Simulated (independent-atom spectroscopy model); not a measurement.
X-ray reflectivity of Co / Si

Model calculation of the specular X-ray reflectivity by Parratt recursion with Névot-Croce roughness and Henke factors; no beam divergence or background; θ is the grazing angle of incidence, not 2θ. Photon energy 8047.8 eV; layers from the top.

```
layer  density (g/cm³)  thickness (nm)  roughness of its top (nm)
   Co             7.68            1.73                       0.32
   Si             2.33       substrate                       0.58
```

(θ (°), log₁₀ R): (0.100, -0.04), (0.150, -0.06), (0.200, -0.11), (0.250, -0.72), (0.300, -1.08), (0.350, -1.30), (0.400, -1.47), (0.450, -1.62), (0.500, -1.75), (0.550, -1.86), (0.600, -1.96), (0.650, -2.06), (0.700, -2.16), (0.750, -2.25), (0.800, -2.34), (0.850, -2.43), (0.900, -2.51), (0.950, -2.60), (1.000, -2.68), (1.050, -2.76), (1.100, -2.85), (1.150, -2.93), (1.200, -3.02), (1.250, -3.10), (1.300, -3.19), (1.350, -3.27), (1.400, -3.36), (1.450, -3.45), (1.500, -3.54), (1.550, -3.63), (1.600, -3.72), (1.650, -3.81), (1.700, -3.90), (1.750, -4.00), (1.800, -4.09), (1.850, -4.19), (1.900, -4.28), (1.950, -4.37), (2.000, -4.46), (2.050, -4.55), (2.100, -4.64), (2.150, -4.72), (2.200, -4.81), (2.250, -4.88), (2.300, -4.96), (2.350, -5.02), (2.400, -5.09), (2.450, -5.15), (2.500, -5.21), (2.550, -5.26), (2.600, -5.31), (2.650, -5.36), (2.700, -5.40), (2.750, -5.45), (2.800, -5.50), (2.850, -5.54), (2.900, -5.59), (2.950, -5.63), (3.000, -5.68), (3.050, -5.72)

The reflectivity stays below one half from 0.25° on. Away from its ends the grid shows no minima deeper than 0.02 in log₁₀ R, and log₁₀ R is -5.7 at 3.05°.
